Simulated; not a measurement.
Given:

CdTe:
```
CdTe
1.0
    4.58346     0.00000     0.00000
   -2.29173     3.96939     0.00000
    0.00000     0.00000     7.51527
Cd Te
2 2
Direct
  0.33333   0.66667   0.00027
  0.66667   0.33333   0.50027
  0.33333   0.66667   0.37473
  0.66667   0.33333   0.87473
```

This is the PBEsol-relaxed structure. x, y and z are the axes in which the lattice vectors are written.

All from DFT-PBEsol with PAW potentials, unless another level is named. Predict the Debye temperature from the elastic constants.

158 K.

Give the elastic constants (relaxed ions, GPa).

C11 = 60.4, C12 = 34.1, C13 = 27.7, C33 = 70.3, C44 = 11.5.

Space group P6_3mc (wurtzite). The first step of the workflow began from a Materials Project structure, measured or hypothetical; the Crystallography Open Database copy checked does not list it. It is not the phase usual at ambient conditions (space group No. 216). The cell was relaxed with PBEsol under the symmetry of its start; whether a distortion lowers the energy is not shown. Spin–orbit coupling is left out wherever it is not named.

Potentials: the earlier of the program's two PAW sets. The files were generated under PBE; for other functionals the program regenerates the frozen cores, and for LDA and PBEsol the local potential too.
